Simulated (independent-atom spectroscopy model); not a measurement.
**Sr₅Sn₂As₆: ion backscattering**

Material: Sr₅Sn₂As₆, density 4.899 g/cm³ (from a DFT-relaxed cell). Calculated for a thin film: kinematic factor at the mean atomic weight, Rutherford cross section in the laboratory frame with L'Ecuyer screening, area = atoms × cross section. Energy loss, isotope splitting and nuclear resonances are left out, resolution is ideal, and atoms about as light as the ion give no peak.

Conditions: 2 MeV ⁴He ions, scattering angle 150°.

| energy (keV) | assignment | relative intensity | kinematic factor | cross section (b/sr) |
| --- | --- | --- | --- | --- |
| 1638 | As | 90.5 | 0.8191 | 1.60 |
| 1686 | Sr | 100.0 | 0.8431 | 2.13 |
| 1763 | Sn | 69.2 | 0.8817 | 3.68 |

Question: How do the shares of the listed intensity compare with the atomic fractions?

Answer: Sr: 38.5 % of the intensity, 38.5 % of the atoms; As: 34.8 % of the intensity, 46.2 % of the atoms; Sn: 26.6 % of the intensity, 15.4 % of the atoms. The Rutherford cross section grows roughly as Z².
